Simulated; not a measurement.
# Property card for Zr$_{4}$In$_{5}$Co$_{2}$

Zr$_{4}$In$_{5}$Co$_{2}$:
Space group P2/m (No. 10); a = 7.5079 Å, b = 3.2868 Å, c = 9.0434 Å, α = 90.00°, β = 94.79°, γ = 90.00°

```
atom  site  symmetry       x       y       z
----  ----  --------  ------  ------  ------
Zr      2n         m  0.2003  0.5000  0.4402
Zr      2n         m  0.8173  0.5000  0.1592
In      2m         m  0.5403  0.0000  0.3323
In      2m         m  0.1575  0.0000  0.1421
In      1d       2/m  0.5000  0.0000  0.0000
Co      2m         m  0.0774  0.0000  0.6337
```

Space group P2/m (No. 10); conventional cell a = 7.508 Å, b = 3.287 Å, c = 9.043 Å, α = γ = 90.00°, β = 94.79°.

Method: r²SCAN in a plane-wave PAW code. Geometry: relaxed at this level of theory. Other levels are named where they apply.

**Cell and energy**

| Quantity | Result |
|---|---|
| Volume per atom | 20.22 Å³ |
| Density | 7.89 g/cm³ |
| Formation energy from the elements (no fitted shifts) | -0.40 eV/atom |

**Electronic structure**

| Property | Result |
|---|---|
| Electronic character | metallic (no gap) |
| Density of states at the Fermi level | 0.46 states/eV per atom (mean over ±0.08 eV) |

The first step of the workflow began from a Materials Project structure, measured or hypothetical; the Crystallography Open Database copy checked does not list it. Whether it is the stable phase at ambient conditions was not checked. Symmetry was held in the r²SCAN relaxation; whether a distortion lowers the energy is not shown. The run is not spin-polarised. Axis ratios of metals converge slowly with the k-mesh, so a and c are less sure than the volume. The references are the lowest solids computed at this level, not always the standard phases. Spin–orbit coupling is left out wherever it is not named.

Potentials: the later of the program's two PAW sets.
